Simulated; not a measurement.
BeSe:
```xyz
4
Lattice="3.6151 0.0000 0.0000 -1.8076 3.1308 0.0000 0.0000 0.0000 5.9640" Properties=species:S:1:pos:R:3 pbc="T T T"
Be     0.0000     2.0872     5.9602
Se     1.8076     1.0436     0.7493
Be     1.8076     1.0436     2.9782
Se     0.0000     2.0872     3.7313
```

Cartesian axes are those of the cell as given.

Question: Give the proper piezoelectric stress tensor with relaxed ions from the unnamed program at the PBEsol level (PAW).

Answer: In C/m², rows x, y, z, Voigt columns; mesh uncertainty up to 0.00.
```
 0.00   0.00   0.00   0.00  -0.08   0.00
 0.00   0.00   0.00  -0.08   0.00   0.00
-0.07  -0.07   0.27   0.00   0.00   0.00
```

The elastic tensor of the same run (GPa):

```
 156  47.3  31.6   0.0   0.0   0.0
47.3   156  31.6   0.0   0.0   0.0
31.6  31.6   181   0.0   0.0   0.0
 0.0   0.0   0.0  44.2   0.0   0.0
 0.0   0.0   0.0   0.0  44.2   0.0
 0.0   0.0   0.0   0.0   0.0  54.3
```

Question: Convert to strain constants d = e·S.

Answer: In pC/N:
```
 0.0   0.0   0.0   0.0  -1.8   0.0
 0.0   0.0   0.0  -1.8   0.0   0.0
-0.6  -0.6   1.7   0.0   0.0   0.0
```

Space group P6_3mc (wurtzite). The start of the workflow was typed in or built on a structure type; neither database checked (COD, Materials Project) lists it. COD files the formula under space group No. 216, so this cell is another polymorph or a model. Whether it is the stable phase at ambient conditions was not checked. The PBEsol relaxation kept the symmetry of its start; of distortions, only those at the zone centre were tested.

Potentials: the earlier of the program's two PAW sets. The files were generated under PBE; for other functionals the program regenerates the frozen cores, and for LDA and PBEsol the local potential too.
